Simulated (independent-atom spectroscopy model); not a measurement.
# X-ray reflectivity of Ti / SrTiO₃

Simulated: specular X-ray reflectivity by Parratt recursion with Névot-Croce roughness and Henke factors; no beam divergence or background; θ is the grazing angle of incidence, not 2θ. Photon energy 8047.8 eV; layers from the top.

```tsv
layer	density (g/cm³)	thickness (nm)	roughness of its top (nm)
Ti	3.93	5.36	0.88
SrTiO₃	5.12	substrate	0.44
```

(θ (°), log₁₀ R): (0.100, -0.03), (0.150, -0.04), (0.200, -0.06), (0.250, -0.10), (0.300, -0.21), (0.350, -1.20), (0.400, -1.90), (0.450, -2.38), (0.500, -2.64), (0.550, -2.72), (0.600, -2.76), (0.650, -2.81), (0.700, -2.88), (0.750, -2.98), (0.800, -3.10), (0.850, -3.24), (0.900, -3.41), (0.950, -3.61), (1.000, -3.84), (1.050, -4.11), (1.100, -4.44), (1.150, -4.86), (1.200, -5.40), (1.250, -5.91), (1.300, -5.69), (1.350, -5.39), (1.400, -5.23), (1.450, -5.16), (1.500, -5.15), (1.550, -5.18), (1.600, -5.25), (1.650, -5.36), (1.700, -5.49), (1.750, -5.65), (1.800, -5.84), (1.850, -6.06), (1.900, -6.29), (1.950, -6.51), (2.000, -6.69), (2.050, -6.77), (2.100, -6.78), (2.150, -6.77), (2.200, -6.76), (2.250, -6.77), (2.300, -6.80), (2.350, -6.85), (2.400, -6.91), (2.450, -6.99), (2.500, -7.09), (2.550, -7.18), (2.600, -7.28), (2.650, -7.38), (2.700, -7.48), (2.750, -7.57), (2.800, -7.65), (2.850, -7.73), (2.900, -7.81), (2.950, -7.88), (3.000, -7.95), (3.050, -8.03)

The reflectivity stays below one half from 0.35° on. Away from its ends the grid shows 2 minima deeper than 0.02 in log₁₀ R, and log₁₀ R is -8.0 at 3.05°.
